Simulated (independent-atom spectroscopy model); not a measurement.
## Data sheet for Sr₃BiN from an independent-atom model

Density 5.624 g/cm³ (from a DFT-relaxed cell); formula mass 486 g/mol; mass fractions Sr 54.1 %, Bi 43.0 %, N 2.9 %.

**Photoelectron survey.** Peak areas are calculated for a homogeneous solid (computed cross sections, dipole angular factors, TPP-2M paths, tabulated binding energies of the elements, no chemical shifts). The TPP-2M gap parameter is set to 0, which shortens the paths if the solid is an insulator. Listed are full shells bound by more than 14 eV, with kinetic energy above 150 eV and area above 1 % of the strongest (a doublet is listed only if both partners pass the cuts on binding and kinetic energy, and then whole if its stronger partner passes 1 %); Auger lines and the 2s levels of N, O and F are left out, and shallow levels are bands in real solids.

Conditions: photon energy 1253.6 eV, 45° between source and analyser.

```
binding energy (eV)  assignment  relative intensity
               20.1    Sr 4p3/2                 9.6
               21.6    Sr 4p1/2                 5.0
               23.8    Bi 5d5/2                10.9
               26.9    Bi 5d3/2                 7.7
               38.9       Sr 4s                 4.9
               92.6    Bi 5p3/2                 8.0
              119.0    Bi 5p1/2                 2.9
              134.2    Sr 3d5/2                66.8
              136.0    Sr 3d3/2                45.7
              157.0    Bi 4f7/2               100.0
              159.3       Bi 5s                 2.8
              162.3    Bi 4f5/2                78.0
              270.0    Sr 3p3/2                69.4
              280.3    Sr 3p1/2                35.3
              358.7       Sr 3s                24.9
              401.6        N 1s                 9.1
              440.1    Bi 4d5/2                61.6
              464.0    Bi 4d3/2                41.3
              678.8    Bi 4p3/2                22.5
              805.2    Bi 4p1/2                 5.5
              939.0       Bi 4s                 4.0
```

**X-ray optical constants.** Calculated from Henke scattering factors for independent atoms, n = 1 − δ + iβ; rough below about 100 eV and near edges. The attenuation length counts photoabsorption alone, and no critical angle is given where β exceeds 0.3 δ.

```
hν (eV)          δ          β  attenuation length (μm)  critical angle (°)
   75.5  4.143e-02  2.794e-02                   0.0468                   –
    101  2.707e-02  1.143e-02                   0.0855                   –
    171  5.520e-03  5.199e-03                    0.111                   –
 1253.6  4.747e-04  1.241e-04                    0.634                1.77
 2984.3  9.537e-05  3.292e-05                     1.00                   –
   4340  5.024e-05  1.007e-05                     2.26               0.574
 4510.8  4.672e-05  8.794e-06                     2.49               0.554
 6930.3  2.002e-05  1.894e-06                     7.52               0.363
17479.3  3.073e-06  3.225e-07                     17.5               0.142
```

The total electron density is 1.42 per Å³.

**Photon attenuation.** Mixture-rule values, computed from tabulated elemental coefficients (Elam et al. 2002): photoabsorption, coherent and incoherent scattering.

```csv
hν (keV),μ/ρ (cm²/g),half-value layer (mm),photo (%),coherent (%),incoherent (%)
3.76,1084,0.00114,99.4,0.6,0.0
8.048,162.2,0.00760,97.5,2.4,0.0
20,73.07,0.0169,97.8,2.0,0.1
30,25.23,0.0488,96.2,3.4,0.4
40,11.75,0.105,94.2,4.9,0.9
122.1,1.781,0.692,88.8,5.1,6.1
150,1.082,1.14,84.5,5.9,9.6
233,0.4039,3.05,69.8,7.0,23.2
439,0.1400,8.80,39.7,6.2,54.1
661.7,0.08937,13.8,23.8,4.4,71.8
```

**X-ray fluorescence.** Calculated with the Sherman equation for a thick sample under monochromatic light: primary fluorescence only, ideal detector. Only a fixed set of main lines is modelled (Kα, Kβ; from Sc Lℓ, Lη, Lα, Lβ1-4,6,15, Lγ1-3; from Gd Mα and Mβ, which are rough), and Siegbahn partners within 80 eV are merged at their weighted mean. Lines under 1 keV or 0.3 % are left out.

Conditions: 15 keV photons, incidence 30°, take-off 60° from the surface.

```tsv
energy (keV)	assignment	relative intensity	depth (μm)
2.422	Bi Mα1,2	1.4	0.81
2.525	Bi Mβ	0.56	0.89
9.419	Bi Lℓ	5.0	7.2
10.731	Bi Lα2	11.2	8.4
10.839	Bi Lα1	100.0	8.5
12.480	Bi Lβ6	1.7	9.7
12.976	Bi Lβ2,15	25.5	10
```

The depth is the 1/e sampling depth of each line in this geometry.
